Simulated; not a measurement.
Input file for the program:

Input:
```yaml
crystal:
  lattice:
    - [3.0343316008, 0.0, 0.0]
    - [-1.5171658004, 2.6017903463, 0.0]
    - [0.0, 0.0, 42.0]
  periodic: [true, true, false]
  atoms:
    - { symbol: O, position: [0.6666666667, 0.3333333333, 0.4071815882] }
    - { symbol: W, position: [0.3333333333, 0.6666666667, 0.4353309817] }
    - { symbol: C, position: [0.6666666667, 0.3333333333, 0.4653187045] }
    - { symbol: Zr, position: [0.0, 0.0, 0.5] }
    - { symbol: C, position: [0.3333333333, 0.6666666667, 0.5346812955] }
    - { symbol: W, position: [0.6666666667, 0.3333333333, 0.5646690183] }
    - { symbol: O, position: [0.3333333333, 0.6666666667, 0.5928184118] }
kpoints:
  mp_grid: { grid: [24, 24, 1] }
hamiltonian:
  xc: r2scan
  dispersion: d4
  pseudopotentials: { kind: paw }
scf:
  occupations: { method: gaussian, width: 0.05 }
relax:
  f_tol: 0.005
  max_steps: 150
output:
  eigenvalues: true
  stress: true
  write_potential: true
  volumetric_format: []
```

Output (shortened):

```
WARN output.stress: scf.convergence.dr2_threshold = 2.5e-8 eV (the default of a walk held to its f_tol) is looser than the 7e-10 eV advised for a printed …
Pseudopotential: O, paw, valence charge 6
Pseudopotential: W, paw, valence charge 14
Pseudopotential: C, paw, valence charge 4
Pseudopotential: Zr, paw, valence charge 12
Functional definition: r2SCAN
Crystal: 7 atoms, lattice volume = 331.577 Å³
Basis set: ecut = 500 eV, 8557 PW (Γ), exchange–correlation on 96×96×1280 points (64 copies of the dense FFT grid, shifted against one another)
Bands: 37, of which v1, the nominal top of the filled ones, is band 30 counted from 1 (29 counted from 0)
Symmetry: 4 space group operations
Space group: C2/m (ITA 12), of the structure as read, at distance tolerance 6.9e-5 Å
k-points: 157 of 576
SCF iter   1: F=—  HF=-26632.981247 eV  |F-HF|=—  |Δ(HF+E_count)|=         —  Δρ=6.93e-3  dr2=3.17e-1  dr2_τ=5.49e-1  ethr=1.77e-3  ⟨swp⟩=11.8  Hψ=42906  notcnv=0  defer=15
preconditioner: auto → LDOS
SCF iter   2: F=—  HF=-26633.307591 eV  |F-HF|=—  |Δ(HF+E_count)|=   3.26e-1  Δρ=7.28e-3  dr2=9.42e-1  dr2_τ=3.70e-2  ethr=5.28e-4  ⟨swp⟩=4.6  Hψ=15786  notcnv=0  defer=408  recentre
SCF iter   3: F=—  HF=-26633.195614 eV  |F-HF|=—  |Δ(HF+E_count)|=   1.12e-1  Δρ=3.28e-3  dr2=1.26e-1  dr2_τ=1.48e-3  ethr=5.28e-4  ⟨swp⟩=4.2  Hψ=13054  notcnv=0  defer=386
SCF iter   4: F=—  HF=-26633.189344 eV  |F-HF|=—  |Δ(HF+E_count)|=   6.27e-3  Δρ=1.32e-3  dr2=1.24e-2  dr2_τ=7.61e-4  ethr=2.10e-4  ⟨swp⟩=3.5  Hψ=10928  notcnv=0  defer=367
SCF iter   5: F=—  HF=-26633.188611 eV  |F-HF|=—  |Δ(HF+E_count)|=   7.33e-4  Δρ=3.92e-4  dr2=5.75e-4  dr2_τ=1.06e-4  ethr=2.07e-5  ⟨swp⟩=3.6  Hψ=12432  notcnv=0  defer=367
SCF iter   6: F=—  HF=-26633.188559 eV  |F-HF|=—  |Δ(HF+E_count)|=   5.22e-5  Δρ=1.40e-4  dr2=9.43e-5  dr2_τ=4.83e-6  ethr=9.58e-7  ⟨swp⟩=3.2  Hψ=12842  notcnv=0  defer=365
SCF iter   7: F=—  HF=-26633.188569 eV  |F-HF|=—  |Δ(HF+E_count)|=   1.01e-5  Δρ=1.03e-4  dr2=6.60e-5  dr2_τ=3.58e-6  ethr=1.57e-7  ⟨swp⟩=3.4  Hψ=12155  notcnv=0  defer=365
SCF iter   8: F=—  HF=-26633.188564 eV  |F-HF|=—  |Δ(HF+E_count)|=   5.05e-6  Δρ=5.00e-5  dr2=1.80e-5  dr2_τ=2.14e-7  ethr=1.10e-7  ⟨swp⟩=2.7  Hψ=8533  notcnv=0  defer=365
SCF iter   9: F=-26633.188563 eV  HF=-26633.188563 eV  |F-HF|=1.94e-7  |Δ(HF+E_count)|=   1.11e-6  Δρ=8.60e-6  dr2=3.78e-7  dr2_τ=6.79e-9  ethr=1.04e-9  ⟨swp⟩=31.6  Hψ=93275  notcnv=0
SCF 1 converged in 9 iterations: F = -26633.188563 eV  dr2 = 3.78e-7
relax step   1: F+E_penalty+E_count = -26633.18856257 eV  Δ(F+E_penalty+E_count) = +0.000e0 eV  max|allowed force component| = 9.188e-2 eV/Å  Δτ_max = 0.0000 Å  (9 SCF iters, dr2 threshold 6.25e-7 eV, accepted)
Crystal: 7 atoms, lattice volume = 331.577 Å³
iter 1 solved again at ethr=1.64e-5 eV; its pass at ethr=3.10e-3 eV (dr2=9.84e-3 eV) is discarded
SCF iter   1: F=—  HF=-26633.163411 eV  |F-HF|=—  |Δ(HF+E_count)|=         —  Δρ=1.63e-3  dr2=9.63e-3  dr2_τ=9.78e-2  ethr=1.64e-5  ⟨swp⟩=3.1  Hψ=21868  notcnv=0  defer=365
preconditioner: auto → LDOS
SCF iter   2: F=—  HF=-26633.196344 eV  |F-HF|=—  |Δ(HF+E_count)|=   3.29e-2  Δρ=1.94e-3  dr2=5.78e-2  dr2_τ=1.69e-3  ethr=1.60e-5  ⟨swp⟩=4.2  Hψ=16221  notcnv=0  defer=365  recentre
SCF iter   3: F=—  HF=-26633.189077 eV  |F-HF|=—  |Δ(HF+E_count)|=   7.27e-3  Δρ=8.57e-4  dr2=3.74e-3  dr2_τ=1.07e-4  ethr=1.60e-5  ⟨swp⟩=3.5  Hψ=13458  notcnv=0  defer=365
SCF iter   4: F=—  HF=-26633.189171 eV  |F-HF|=—  |Δ(HF+E_count)|=   9.39e-5  Δρ=4.36e-4  dr2=9.45e-4  dr2_τ=9.08e-5  ethr=6.24e-6  ⟨swp⟩=3.2  Hψ=10608  notcnv=0  defer=365
SCF iter   5: F=—  HF=-26633.189050 eV  |F-HF|=—  |Δ(HF+E_count)|=   1.21e-4  Δρ=1.25e-4  dr2=1.10e-4  dr2_τ=7.02e-6  ethr=1.57e-6  ⟨swp⟩=2.9  Hψ=10337  notcnv=0  defer=365
SCF iter   6: F=—  HF=-26633.188901 eV  |F-HF|=—  |Δ(HF+E_count)|=   1.49e-4  Δρ=7.08e-5  dr2=8.39e-6  dr2_τ=8.02e-7  ethr=1.83e-7  ⟨swp⟩=3.6  Hψ=11403  notcnv=0  defer=365
SCF iter   7: F=—  HF=-26633.188903 eV  |F-HF|=—  |Δ(HF+E_count)|=   1.70e-6  Δρ=3.55e-5  dr2=5.07e-6  dr2_τ=7.08e-7  ethr=1.40e-8  ⟨swp⟩=3.4  Hψ=13393  notcnv=0  defer=365
SCF iter   8: F=—  HF=-26633.188902 eV  |F-HF|=—  |Δ(HF+E_count)|=   1.27e-6  Δρ=1.35e-5  dr2=6.34e-7  dr2_τ=5.72e-8  ethr=8.46e-9  ⟨swp⟩=3.4  Hψ=11805  notcnv=0  defer=365
SCF iter   9: F=-26633.188901 eV  HF=-26633.188901 eV  |F-HF|=1.46e-9  |Δ(HF+E_count)|=   1.55e-7  Δρ=2.62e-6  dr2=1.39e-8  dr2_τ=4.67e-9  ethr=8.79e-10  ⟨swp⟩=30.0  Hψ=81808  notcnv=0
SCF 2 converged in 9 iterations: F = -26633.188901 eV  dr2 = 1.39e-8
relax step   2: F+E_penalty+E_count = -26633.18890148 eV  Δ(F+E_penalty+E_count) = -3.389e-4 eV  max|allowed force component| = 7.478e-2 eV/Å  Δτ_max = 0.0201 Å  (9 SCF iters, dr2 threshold 5.28e-7 eV, accepted)
Crystal: 7 atoms, lattice volume = 331.577 Å³
SCF iter   1: F=—  HF=-26633.184673 eV  |F-HF|=—  |Δ(HF+E_count)|=         —  Δρ=7.36e-4  dr2=2.00e-3  dr2_τ=2.33e-2  ethr=3.52e-5  ⟨swp⟩=3.0  Hψ=12736  notcnv=0  defer=364
preconditioner: auto → LDOS
SCF iter   2: F=—  HF=-26633.191360 eV  |F-HF|=—  |Δ(HF+E_count)|=   6.69e-3  Δρ=8.33e-4  dr2=1.19e-2  dr2_τ=3.34e-4  ethr=3.34e-6  ⟨swp⟩=4.2  Hψ=17303  notcnv=0  defer=364
SCF iter   3: F=—  HF=-26633.190056 eV  |F-HF|=—  |Δ(HF+E_count)|=   1.30e-3  Δρ=2.86e-4  dr2=1.31e-3  dr2_τ=3.97e-5  ethr=3.34e-6  ⟨swp⟩=4.1  Hψ=14174  notcnv=0  defer=364
SCF iter   4: F=—  HF=-26633.189966 eV  |F-HF|=—  |Δ(HF+E_count)|=   8.96e-5  Δρ=2.47e-4  dr2=3.37e-4  dr2_τ=2.22e-5  ethr=2.18e-6  ⟨swp⟩=3.0  Hψ=9710  notcnv=0  defer=364
SCF iter   5: F=—  HF=-26633.189789 eV  |F-HF|=—  |Δ(HF+E_count)|=   1.78e-4  Δρ=4.06e-5  dr2=5.24e-6  dr2_τ=6.77e-7  ethr=5.62e-7  ⟨swp⟩=2.6  Hψ=8583  notcnv=0  defer=364
SCF iter   6: F=—  HF=-26633.189791 eV  |F-HF|=—  |Δ(HF+E_count)|=   1.96e-6  Δρ=1.48e-5  dr2=4.80e-7  dr2_τ=1.89e-7  ethr=8.74e-9  ⟨swp⟩=3.8  Hψ=13546  notcnv=0  defer=364
SCF iter   7: F=-26633.189791 eV  HF=-26633.189791 eV  |F-HF|=2.53e-8  |Δ(HF+E_count)|=   8.88e-8  Δρ=5.08e-6  dr2=3.12e-8  dr2_τ=1.02e-8  ethr=5.83e-10  ⟨swp⟩=29.4  Hψ=82673  notcnv=0
SCF 3 converged in 7 iterations: F = -26633.189791 eV  dr2 = 3.12e-8
relax step   3: F+E_penalty+E_count = -26633.18979067 eV  Δ(F+E_penalty+E_count) = -8.892e-4 eV  max|allowed force component| = 1.030e-2 eV/Å  Δτ_max = 0.0091 Å  (7 SCF iters, dr2 threshold 3.50e-7 eV, accepted)
Crystal: 7 atoms, lattice volume = 331.577 Å³
SCF iter   1: F=—  HF=-26633.189922 eV  |F-HF|=—  |Δ(HF+E_count)|=         —  Δρ=6.57e-5  dr2=1.41e-5  dr2_τ=1.10e-4  ethr=2.90e-7  ⟨swp⟩=2.6  Hψ=11438  notcnv=0
preconditioner: auto → LDOS
SCF iter   2: F=—  HF=-26633.189811 eV  |F-HF|=—  |Δ(HF+E_count)|=   1.11e-4  Δρ=3.89e-5  dr2=3.01e-5  dr2_τ=7.43e-7  ethr=2.35e-8  ⟨swp⟩=4.5  Hψ=16827  notcnv=0
SCF iter   3: F=—  HF=-26633.189810 eV  |F-HF|=—  |Δ(HF+E_count)|=   1.36e-6  Δρ=2.96e-5  dr2=2.45e-5  dr2_τ=4.90e-7  ethr=2.35e-8  ⟨swp⟩=2.9  Hψ=9254  notcnv=0
SCF iter   4: F=—  HF=-26633.189808 eV  |F-HF|=—  |Δ(HF+E_count)|=   2.27e-6  Δρ=1.31e-5  dr2=2.53e-6  dr2_τ=3.77e-8  ethr=2.35e-8  ⟨swp⟩=2.8  Hψ=8436  notcnv=0
SCF iter   5: F=—  HF=-26633.189807 eV  |F-HF|=—  |Δ(HF+E_count)|=   2.85e-7  Δρ=3.75e-6  dr2=2.29e-7  dr2_τ=5.78e-9  ethr=4.22e-9  ⟨swp⟩=3.1  Hψ=9663  notcnv=0
SCF iter   6: F=-26633.189807 eV  HF=-26633.189807 eV  |F-HF|=5.50e-9  |Δ(HF+E_count)|=   4.78e-9  Δρ=1.81e-6  dr2=1.11e-8  dr2_τ=1.86e-9  ethr=4.17e-11  ⟨swp⟩=22.2  Hψ=78344  notcnv=0
SCF 4 converged in 6 iterations: F = -26633.189807 eV  dr2 = 1.11e-8
relax step   4: F+E_penalty+E_count = -26633.18980738 eV  Δ(F+E_penalty+E_count) = -1.671e-5 eV  max|allowed force component| = 2.924e-3 eV/Å  Δτ_max = 0.0010 Å  (6 SCF iters, accepted)
Crystal: 7 atoms, lattice volume = 331.577 Å³
iter 1 solved again at ethr=1.85e-11 eV; its pass at ethr=3.10e-3 eV (dr2=1.11e-8 eV) is discarded
SCF iter   1: F=—  HF=-26633.189807 eV  |F-HF|=—  |Δ(HF+E_count)|=         —  Δρ=1.81e-6  dr2=1.11e-8  dr2_τ=1.86e-9  ethr=1.85e-11  ⟨swp⟩=1.0  Hψ=28707  notcnv=0
preconditioner: auto → LDOS
SCF iter   2: F=—  HF=-26633.189807 eV  |F-HF|=—  |Δ(HF+E_count)|=   1.33e-8  Δρ=3.96e-6  dr2=7.68e-8  dr2_τ=6.05e-9  ethr=1.85e-11  ⟨swp⟩=19.9  Hψ=71714  notcnv=0  recentre
SCF iter   3: F=-26633.189807 eV  HF=-26633.189807 eV  |F-HF|=8.37e-11  |Δ(HF+E_count)|=   1.28e-8  Δρ=4.95e-7  dr2=1.19e-9  dr2_τ=8.46e-11  ethr=1.85e-11  ⟨swp⟩=14.0  Hψ=61793  notcnv=0
SCF 5 converged in 3 iterations: F = -26633.189807 eV  dr2 = 1.19e-9
WARN: The output density's exchange-correlation potential varies sharply where the density is thin …
the relaxation is at rest under the 4 symmetry operations that the run kept from its start: a minimum is not shown …
SCF converged after 3 iterations
Free energy (F): -26633.189807 eV
Harris-Foulkes:  -26633.189807 eV  (|F-HF|=8.37e-11)
Internal energy: -26633.189686 eV  (E = F + TS)
E sigma→0 (E₀):  -26633.189747 eV
Entropy (-TS):   -0.000122 eV (-0.017 meV/atom)
Fermi energy:    -6.400912 eV
--- Per-component energies (eV) ---
  E_band       = -1726.794291
  E_kinetic    = 1771.068277
  E_local      = -310577.067901  (includes V_loc(G=0)·N_el)
  E_nonlocal   = 224.464945
  E_hartree    = 154151.495728
  E_xc         = -898.790827
  E_vxc        = -1077.413469  (∫ρ·V_xc dr)
  E_paw        = -20675.855681  (= ΣΔE_a)
  E_vpaw       = -430.594804  (= ΣTr[D̂ρ^β])
  E_aug_tail   = 0.002013  (compensation charges beyond the density's cutoff)
  E_vtau       = 59.747626  (kinetic-family band-sum trace: ∫τ·v_τ [+ j·A + Jᵃ·Aᵃ] dr)
  E_ewald      = 149373.589125
  E_disp       = -0.641297  (pairwise vdW)
  E_core_change = -1.454069  (= ΣΔE_core)
  E_smearing   = -0.000122  (= −TS)
  E_closure    = 0.000000  (closes the sum)
  Σ components = -26633.189807   (vs F -26633.189807, Δ=0.00e0)
  [band-id]    e_kinetic+e_local+e_nonlocal+2·e_hartree+e_vxc+e_vpaw+e_augmentation_tail+e_vtau = -1726.801856   (vs E_band -1726.794291, Δ=-7.57e-3)
--- Forces (eV/Å), atoms counted from 1 ---
  atom   1  O      0.00000000     0.00018940     0.00083565
  atom   2  W      0.00000000    -0.00145140     0.00076179
  atom   3  C      0.00000000     0.00119719    -0.00295044
  atom   4  Zr     0.00000000     0.00000000     0.00000000
  atom   5  C      0.00000000    -0.00119719     0.00295044
  atom   6  W      0.00000000     0.00145140    -0.00076179
  atom   7  O      0.00000000    -0.00018940    -0.00083565
  max |Σ_I F_I| component: 3.25e-19 eV/Å
--- 2D stress c σ (N/m, compression-positive) ---
       -5.110133       0.000000       0.000000
        0.000000      -1.689750       0.000000
        0.000000       0.000000       0.000000
  P = ½ c Tr σ = -3.3999 N/m
--- Band table (eV; the first three rows and the last of 157) ---
  k-point 0: bands = ["-83.7337", "-83.7337", "-57.5931", "-47.3780", "-47.3740", "-47.0607", "-47.0607", "-47.0446", "-47.0446", "-35.2874", "-34.3376", "-34.3198", "-27.3041", "-27.2883", "-20.5616", "-19.2581", "-14.7670", "-13.4729", "-12.3095", …
  k-point 1: bands = ["-83.7330", "-83.7330", "-57.5894", "-47.3759", "-47.3719", "-47.0632", "-47.0632", "-47.0559", "-47.0558", "-35.2813", "-34.3482", "-34.3435", "-27.2918", "-27.2768", "-20.5328", "-19.2562", "-14.7190", "-13.4599", "-12.2826", …
  k-point 2: bands = ["-83.7311", "-83.7311", "-57.5785", "-47.3698", "-47.3660", "-47.0886", "-47.0886", "-47.0706", "-47.0706", "-35.2633", "-34.4306", "-34.3609", "-27.2566", "-27.2437", "-20.4483", "-19.2512", "-14.5798", "-13.4210", "-12.4202", …
  k-point 156: bands = ["-83.6956", "-83.6956", "-57.3778", "-47.5501", "-47.5495", "-47.3105", "-47.3101", "-47.2568", "-47.2566", "-35.5164", "-34.9822", "-34.9178", "-26.7539", "-26.7538", "-19.0939", "-18.7716", "-13.7898", "-13.5419", "-13.3767", …
--- Relaxed structure (4 steps of the walk, 4 accepted, 0 SCFs on fresh bases) ---
  F+E_penalty+E_count = -26633.18980738 eV   max|allowed force component| = 2.924e-3 eV/Å
  cell:  # Å, volume = 331.5772 Å³
    - [3.0343316008, 0.0, 0.0]
    - [-1.5171658004, 2.6017903463, 0.0]
    - [0.0, 0.0, 42.0]
  atoms:
    - { symbol: O, position: [0.6665586460092605, 0.33311729201852097, 0.40743719896756914] }
    - { symbol: W, position: [0.3327685334749147, 0.6655370669498295, 0.4354950189309755] }
    - { symbol: C, position: [0.6658147689586082, 0.3316295379172164, 0.4654491548722171] }
    - { symbol: Zr, position: [0.0, 0.0, 0.5] }
    - { symbol: C, position: [0.3341852310413918, 0.6683704620827837, 0.5345508451277831] }
    - { symbol: W, position: [0.6672314665250852, 0.33446293305017055, 0.5645049810690247] }
    - { symbol: O, position: [0.33344135399073954, 0.6668827079814792, 0.592562801032431] }
```

Cost: about 30 core-minutes (a rough figure) on shared cores.

This run is a variant of the relaxed cell: strain +1 % along x, +0 % along y, atoms relaxed.

The layer was typed in or built on a layer type; whether it exists free-standing was not checked. The strained cell keeps its size and symmetry.

Potentials: the later of the program's two PAW sets.

The program is a plane-wave DFT code.
